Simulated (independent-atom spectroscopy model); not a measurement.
# LiTiNiO₄: neutron scattering length density

Material: LiTiNiO₄, density 4.049 g/cm³ (from a DFT-relaxed cell). Calculated from tabulated bound coherent scattering lengths (real part) and cross sections, with absorption scaled as 1/v; nuclear scattering only.

Wavelength 1.54 Å.

```
Scattering length density                                : 3.88 × 10⁻⁶ Å⁻²
Critical q                                               : 0.0140 Å⁻¹
Absorption coefficient                                   : 0.954 cm⁻¹
Incoherent coefficient                                   : 0.123 cm⁻¹
N × coherent cross section (no crystal structure)        : 0.442 cm⁻¹
1/e length, absorption and incoherent                    : 9.28 mm
X-ray scattering length density at Cu Kα (rₑNΣf₁, Henke) : 31.9 × 10⁻⁶ Å⁻²
```
